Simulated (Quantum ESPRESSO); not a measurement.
## Band energies of Zn2SeS

```
CELL_PARAMETERS angstrom
      1.94219     1.12132     6.34665
     -1.94219     1.12132     6.34665
      0.00000    -2.24265     6.34665
ATOMIC_POSITIONS crystal
  S  0.12548 0.12548 0.12548
  Zn 0.00388 0.00388 0.00388
  Zn 0.49626 0.49626 0.49626
  Se 0.62436 0.62436 0.62436
```

norm-conserving PBE (stringent potentials; Quantum ESPRESSO, 104 Ry, no spin-orbit coupling); path ΓLB1,BZΓX,QFP1Z,LP; energies in eV from the valence-band maximum.

| k (1/Å) | point | band 31 | band 32 | band 33 | band 34 | band 35 | band 36 | band 37 | band 38 |
|---|---|---|---|---|---|---|---|---|---|
| 0.00 | Γ | -1.22 | -1.22 | -0.21 | 0.00 | 0.00 | 1.55 | 2.87 | 5.87 |
| 0.32 |  | -2.37 | -1.59 | -1.49 | -0.54 | -0.43 | 2.86 | 3.99 | 5.34 |
| 0.63 |  | -3.66 | -3.34 | -1.96 | -1.47 | -1.15 | 3.72 | 4.17 | 5.13 |
| 0.95 | L | -4.70 | -2.80 | -2.55 | -2.16 | -1.47 | 3.66 | 4.08 | 5.52 |
| 1.31 |  | -4.69 | -3.37 | -3.07 | -2.12 | -1.86 | 4.79 | 5.02 | 5.52 |
| 1.55 | B1 | -4.91 | -3.37 | -2.98 | -2.03 | -1.73 | 4.08 | 4.14 | 5.66 |
| 1.55 | B | -4.91 | -3.37 | -2.98 | -2.03 | -1.73 | 4.08 | 4.14 | 5.66 |
| 1.89 |  | -4.34 | -2.54 | -2.17 | -1.83 | -1.58 | 3.88 | 4.08 | 4.99 |
| 2.34 |  | -3.13 | -1.59 | -1.37 | -0.81 | -0.40 | 3.34 | 4.00 | 5.51 |
| 2.57 | Z | -3.05 | -1.06 | -1.06 | -0.24 | -0.24 | 2.73 | 3.28 | 6.30 |
| 2.69 |  | -2.30 | -1.09 | -1.09 | -0.20 | -0.20 | 2.65 | 3.20 | 6.02 |
| 3.06 | Γ | -1.22 | -1.22 | -0.21 | 0.00 | 0.00 | 1.55 | 2.87 | 5.87 |
| 3.36 |  | -2.28 | -1.56 | -1.54 | -0.61 | -0.24 | 2.75 | 4.03 | 5.54 |
| 3.67 |  | -3.54 | -3.10 | -2.48 | -1.84 | -0.67 | 3.97 | 5.11 | 5.56 |
| 3.97 |  | -4.59 | -3.35 | -2.97 | -2.69 | -1.34 | 4.29 | 5.27 | 5.55 |
| 4.17 | X | -4.87 | -3.52 | -2.92 | -2.09 | -1.74 | 3.88 | 4.82 | 5.42 |
| 4.17 | Q | -4.87 | -3.52 | -2.92 | -2.09 | -1.74 | 3.88 | 4.82 | 5.42 |
| 4.27 |  | -4.91 | -3.44 | -2.57 | -2.09 | -1.63 | 3.65 | 4.40 | 5.41 |
| 4.58 |  | -4.91 | -2.64 | -2.44 | -1.15 | -1.10 | 2.93 | 3.08 | 3.72 |
| 4.68 | F | -4.91 | -2.53 | -2.47 | -1.06 | -0.98 | 2.76 | 2.97 | 3.59 |
| 4.68 | P1 | -4.72 | -2.51 | -2.45 | -1.51 | -1.08 | 3.09 | 3.31 | 3.79 |
| 4.77 |  | -4.51 | -2.38 | -2.36 | -1.67 | -1.05 | 3.13 | 3.41 | 3.80 |
| 5.03 |  | -3.70 | -2.14 | -1.96 | -1.85 | -0.77 | 3.64 | 3.93 | 4.27 |
| 5.29 |  | -3.18 | -1.75 | -1.37 | -1.05 | -0.40 | 3.47 | 4.12 | 5.17 |
| 5.55 | Z | -3.05 | -1.06 | -1.06 | -0.24 | -0.24 | 2.73 | 3.28 | 6.30 |
| 5.55 | L | -4.70 | -2.80 | -2.55 | -2.16 | -1.47 | 3.66 | 4.08 | 5.52 |
| 5.89 | P | -4.72 | -2.51 | -2.45 | -1.51 | -1.08 | 3.09 | 3.31 | 3.79 |

The PBE gap is direct, 1.55 eV at Γ.

Spin-orbit splittings are left out.

Geometry relaxed with PBEsol.

The structure is a Materials Project entry; no match was found in the copy of COD used, and its stability was not checked.
